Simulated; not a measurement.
Consider the following.

TiPbO3:
```
TiPbO3
1.0
    3.85877     0.00000     0.00000
    0.00000     3.85877     0.00000
    0.00000     0.00000     4.26962
Ti Pb O
1 1 3
Direct
  0.50000   0.50000   0.58316
  0.00000   0.00000   0.12350
  0.00000   0.50000   0.49396
  0.50000   0.00000   0.49396
  0.50000   0.50000   0.99563
```

This is the PBEsol-relaxed structure. x, y and z are the axes in which the lattice vectors are written.

Problem. All from PBEsol (plane waves, PAW), unless another level is named. Estimate the elastic constants (relaxed ions, GPa).

Solution. C11 = 239, C12 = 103, C13 = 71.9, C33 = 42.3, C44 = 54.6, C66 = 99.4.

Problem. And the piezoelectric stress constants (proper, relaxed ions, C/m²)?

Solution. e15 = e24 = 3.97, e31 = e32 = 1.69, e33 = 3.67.

Problem. And the highest zone-centre frequency (without LO–TO term)?

Solution. 20.31 THz.

Space group P4mm. The cell was relaxed with PBEsol under the symmetry of its start; of distortions, only those at the zone centre were tested. No spin polarisation was allowed. Spin–orbit coupling is left out wherever it is not named.

Potentials: the earlier of the program's two PAW sets. The files were generated under PBE; for other functionals the program regenerates the frozen cores, and for LDA and PBEsol the local potential too.
